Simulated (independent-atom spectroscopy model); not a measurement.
Calculated thin-foil intensities (RBEB ionisation, xraylib yields and rates) for an ideal detector. Only a fixed set of main lines is modelled (Kα, Kβ; from Sc Lℓ, Lη, Lα, Lβ1-4,6,15, Lγ1-3; from Gd Mα and Mβ, which are rough), and Siegbahn partners within 80 eV are merged at their weighted mean. Lines under 0.5 % are left out. Conditions: 100 keV beam, spectrum up to 20 keV.

Task: Every element of the compound shows at least one peak. Which elements are present, and in what ratio?

| energy (keV) | relative intensity |
| --- | --- |
| 0.811 | 1.2 |
| 0.929 | 19.8 |
| 0.949 | 5.1 |
| 1.022 | 1.0 |
| 1.686 | 3.9 |
| 1.762 | 1.5 |
| 1.922 | 100.0 |
| 1.996 | 42.6 |
| 2.035 | 0.61 |
| 2.068 | 6.3 |
| 2.078 | 0.51 |
| 2.347 | 0.87 |
| 2.347 | 92.9 |
| 2.444 | 47.9 |
| 8.041 | 16.4 |
| 8.905 | 2.2 |
| 9.184 | 2.5 |
| 10.450 | 4.9 |
| 10.551 | 43.3 |
| 12.142 | 0.63 |
| 12.307 | 2.1 |
| 12.614 | 16.3 |
| 12.620 | 9.3 |
| 12.794 | 2.3 |
| 14.765 | 3.3 |
| 14.933 | 44.5 |
| 15.097 | 0.54 |
| 15.216 | 0.64 |
| 16.734 | 7.2 |
| 17.013 | 0.98 |

In this model the signal per atom, relative to the largest, is 0.639 for the peak at 0.929, 0.646 for the peak at 1.922, 1.00 for the peak at 2.347.

Result: Y₅CuPb₃. Assignments: 0.811 Cu Lℓ, 0.929 Cu Lα1,2, 0.949 Cu Lβ1, 1.022 Cu Lβ3,4, 1.686 Y Lℓ, 1.762 Y Lη, 1.922 Y Lα1,2, 1.996 Y Lβ1, 2.035 Y Lβ6, 2.068 Y Lβ3,4, 2.078 Y Lβ2,15, 2.347 Y Lγ2,3, 2.347 Pb Mα1,2, 2.444 Pb Mβ, 8.041 Cu Kα1,2, 8.905 Cu Kβ1,3, 9.184 Pb Lℓ, 10.450 Pb Lα2, 10.551 Pb Lα1, 12.142 Pb Lβ6, 12.307 Pb Lβ4, 12.614 Pb Lβ1, 12.620 Pb Lβ2,15, 12.794 Pb Lβ3, 14.765 Pb Lγ1, 14.933 Y Kα1,2, 15.097 Pb Lγ2, 15.216 Pb Lγ3, 16.734 Y Kβ1,3, 17.013 Y Kβ2. Intensity over signal per atom gives Cu 19.8/0.639 ≈ 31, Y 100.0/0.646 ≈ 150, Pb 92.9/1.00 ≈ 93, in the ratio 1 : 5 : 3.
